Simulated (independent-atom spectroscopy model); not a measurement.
**Cu: electron backscattering and penetration**

Material: Cu, density 8.96 g/cm³ (nominal value). Monte Carlo simulation with 6000 electron tracks, free-atom Dirac elastic cross sections and the Joy-Luo stopping power; no straggling, secondaries or channelling.

Beam tilt 30° from the normal.

```
beam (keV)  backscatter coefficient  mean exit energy / beam energy  depth holding 99 % of tracks (nm)  median deposition depth (nm)  radius holding 90 % of exits (nm)
         3                     0.35                            0.70                                 48                            14                                 27
         5                     0.35                            0.70                                100                            31                                 60
        30                     0.35                            0.72                               1900                           590                               1200
```

Run: 0.98 s of CPU time on 1 thread of Intel(R) Xeon(R) Processor @ 2.60GHz (shared host), peak memory 0.87 GiB.
